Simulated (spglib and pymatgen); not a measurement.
Ba2ZnN2 structure problem

A powder of Ba$_{2}$ZnN$_{2}$ is tetragonal.

Simulated powder pattern, Co Kα, λ = 1.79026 Å (kinematic, ideal powder, no thermal factors, no anomalous dispersion; the 18 strongest lines at most, above 1 %, up to 2θ = 90°):

| 2θ (°) | I/Imax (%) |
|---|---|
| 25.91 | 7.3 |
| 32.02 | 7.3 |
| 34.57 | 100 |
| 35.11 | 69 |
| 48.25 | 9.1 |
| 48.87 | 11 |
| 50.50 | 25 |
| 57.62 | 2.0 |
| 61.06 | 4.4 |
| 61.59 | 22 |
| 62.64 | 38 |
| 63.69 | 3.5 |
| 72.91 | 13 |
| 74.21 | 7.8 |
| 82.01 | 7.2 |
| 84.52 | 8.7 |
| 84.83 | 11 |
| 85.45 | 3.5 |

Problem. Assign Miller indices and find the cell.

Solution. Centring I, a = b = 4.1967 Å, c = 12.9837 Å, α = β = γ = 90.00°. Lines: 25.91° (101), 32.02° (004), 34.57° (103), 35.11° (110), 48.25° (114), 48.87° (006), 50.50° (200), 57.62° (211), 61.06° (204), 61.59° (116), 62.64° (213), 63.69° (107), 72.91° (206), 74.21° (220), 82.01° (109), 84.52° (303), 84.83° (310), 85.45° (217). The structure behind the pattern has space group I4/mmm (No. 139); the lines alone need not fix it.

Coordinates from mp-9307 of the Materials Project (computed, not measured). By spglib and pymatgen, symprec 0.01 Å.
